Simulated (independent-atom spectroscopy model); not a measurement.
## X-ray reflectivity of Sc / HfO₂ / SiO₂

Simulated: specular X-ray reflectivity by Parratt recursion with Névot-Croce roughness and Henke factors; no beam divergence or background; θ is the grazing angle of incidence, not 2θ. Photon energy 6930.3 eV; layers from the top.

```
layer  density (g/cm³)  thickness (nm)  roughness of its top (nm)
   Sc              2.7            15.9                       0.14
 HfO₂              9.5              20                       0.36
 SiO₂              2.2       substrate                        0.1
```

(θ (°), log₁₀ R): (0.080, -0.03), (0.110, -0.04), (0.140, -0.05), (0.170, -0.07), (0.200, -0.09), (0.230, -0.11), (0.260, -0.16), (0.290, -0.24), (0.320, -0.40), (0.350, -0.62), (0.380, -0.47), (0.410, -0.32), (0.440, -0.33), (0.470, -0.51), (0.500, -1.11), (0.530, -2.10), (0.560, -1.66), (0.590, -1.42), (0.620, -1.35), (0.650, -1.57), (0.680, -2.17), (0.710, -2.13), (0.740, -1.77), (0.770, -1.77), (0.800, -2.05), (0.830, -2.47), (0.860, -2.71), (0.890, -3.12), (0.920, -3.95), (0.950, -2.61), (0.980, -2.21), (1.010, -2.16), (1.040, -2.37), (1.070, -2.94), (1.100, -4.98), (1.130, -3.63), (1.160, -3.44), (1.190, -3.32), (1.220, -2.91), (1.250, -2.67), (1.280, -2.69), (1.310, -2.98), (1.340, -3.79), (1.370, -3.84), (1.400, -3.27), (1.430, -3.19), (1.460, -3.34), (1.490, -3.37), (1.520, -3.25), (1.550, -3.27)

The reflectivity stays below one half from 0.32° on. Away from its ends the grid shows 7 minima deeper than 0.02 in log₁₀ R, and log₁₀ R is -3.3 at 1.55°.
